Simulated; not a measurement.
YAl2Si2:
```cif
data_Al2Si2Y
_chemical_formula_sum 'Y1 Al2 Si2'
_space_group_name_H-M_alt 'P-3m1'
_space_group_IT_number 164
_space_group_name_Hall '-P 3 2"'
_cell_length_a 4.21078
_cell_length_b 4.21078
_cell_length_c 6.56155
_cell_angle_alpha 90.000
_cell_angle_beta 90.000
_cell_angle_gamma 120.000
loop_
_atom_site_label
_atom_site_type_symbol
_atom_site_symmetry_multiplicity
_atom_site_Wyckoff_symbol
_atom_site_fract_x
_atom_site_fract_y
_atom_site_fract_z
_atom_site_occupancy
Y1 Y 1 a 0.00000 0.00000 0.00000 1
Al1 Al 2 d 0.66667 0.33333 0.35490 1
Si1 Si 2 d 0.33333 0.66667 0.25993 1
```

This is the PBE-relaxed structure.

**Question.** All from plane-wave PAW PBE, unless another level is named. Predict the electronic character.

**Answer.** metallic (no gap).

**Question.** Next, the formation energy from the elements (no fitted shifts)?

**Answer.** -0.39 eV/atom.

**Question.** Next, the density of states at the Fermi level?

**Answer.** 0.35 states/eV per atom (mean over ±0.08 eV).

The workflow started from a Materials Project entry (that database holds measured and hypothetical structures alike); the Crystallography Open Database files this formula in space group No. 164, but the cells were not matched. Whether it is the stable phase at ambient conditions was not checked. The PBE relaxation kept the symmetry of its start; whether a distortion lowers the energy is not shown. The run is not spin-polarised. The references are the lowest solids computed at this level, not always the standard phases. Spin–orbit coupling is left out wherever it is not named.

Potentials: the later of the program's two PAW sets.
